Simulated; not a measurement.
Values for one crystal, relaxed and computed with PBEsol in a plane-wave PAW code; other levels are named.

```yaml
volume_per_atom: 28.28 Å³
electronic_character: no gap, with almost no states at the Fermi level (zero-gap or semimetallic)
Formation energy from the elements (no fitted shifts): -0.17 eV/atom
Pressure derivative B′: 4.7
Bulk modulus (Birch–Murnaghan fit): 542 kbar
Density of states at the Fermi level: 0.00 states/eV per atom (mean over ±0.08 eV)
```

Which compound is it?
A. GaN, CsCl type
B. InSb, P6_3mc (In on 2b, Sb on 2b, In on 2a, Sb on 2a)
C. Zn3GaNO3, P3m1 (Pearson symbol hP8)
D. In3GaSbAs3, Pmm2 (Pearson symbol oP8)

D, In3GaSbAs3, Pmm2 (Pearson symbol oP8)

The start of the workflow was typed in or built on a structure type; neither database checked (COD, Materials Project) lists it. Its standing as an ambient phase is unchecked. The PBEsol relaxation kept the symmetry of its start; its stability against distortions is not shown here. The references are the lowest solids computed at this level, not always the standard phases. Scalar-relativistic: spin–orbit coupling is off unless named, which matters more the heavier the elements.

Potentials: the earlier of the program's two PAW sets. The files were generated under PBE; for other functionals the program regenerates the frozen cores, and for LDA and PBEsol the local potential too.
